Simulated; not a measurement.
Nb$_{2}$O$_{5}$:
```xyz
14
Lattice="6.3928 2.4434 0.0000 -6.3928 2.4434 0.0000 -1.3777 0.0000 5.3790" Properties=species:S:1:pos:R:3 pbc="T T T"
Nb    -2.1365     1.1798     1.3214
Nb     0.7588     3.7070     4.0576
Nb     1.4477     1.1798     1.3681
Nb    -2.8254     3.7070     4.0109
O     -3.9399     2.0994     0.6884
O      2.5622     2.7874     4.6906
O      3.2511     2.0994     2.0011
O     -4.6288     2.7874     3.3779
O     -1.0333     4.3698     4.0342
O     -0.3444     0.5170     1.3447
O      0.0698     2.1890     5.2527
O     -1.4475     2.6978     0.1262
O     -2.1364     2.1890     2.8157
O      0.7587     2.6978     2.5633
```

Relaxed with PBEsol. Special points in fractions of this cell's reciprocal vectors: Γ (0.000, 0.000, 0.000); C (0.289, 0.289, 0.000); C2 (-0.289, 0.711, 0.000); Y2 (-0.500, 0.500, 0.000); M2 (-0.500, 0.500, 0.500); D (-0.267, 0.733, 0.500); D2 (0.267, 0.267, 0.500); A (0.000, 0.000, 0.500); L2 (0.000, 0.500, 0.500); V2 (0.000, 0.500, 0.000).

Problem. List the band energies nearest the valence-band maximum at these points for PBEsol in a plane-wave PAW code.

Solution. In eV from the valence-band maximum; about four levels below and three above (degenerate sets whole), none deeper than 8.9 eV; points with the same levels are listed once.

```
k                     below                above
--  -----------------------  -------------------
Γ    -0.72 -0.59 -0.42 0.00       3.18 3.20 3.70
C   -0.59 -0.56 -0.53 -0.29       2.76 3.12 3.50
Y2  -0.52 -0.43 -0.26 -0.06       2.77 2.93 3.18
M2  -0.47 -0.47 -0.28 -0.28  2.75 2.75 3.90 3.90
D   -0.91 -0.91 -0.49 -0.49  3.11 3.11 3.75 3.75
A   -0.57 -0.57 -0.28 -0.28  3.37 3.37 3.70 3.70
L2  -0.92 -0.72 -0.51 -0.51       3.16 3.28 3.44
V2  -0.54 -0.48 -0.40 -0.31       2.75 3.30 3.30
```

Space group C2/c. The workflow started from a Materials Project entry (that database holds measured and hypothetical structures alike); the Crystallography Open Database files this formula in space group No. 15, but the cells were not matched. Its standing as an ambient phase is unchecked. The cell was relaxed with PBEsol under the symmetry of its start; its stability against distortions is not shown here. No spin polarisation was allowed. Scalar-relativistic: spin–orbit coupling is off unless named, which matters more the heavier the elements.

Potentials: the earlier of the program's two PAW sets. The files were generated under PBE; for other functionals the program regenerates the frozen cores, and for LDA and PBEsol the local potential too.
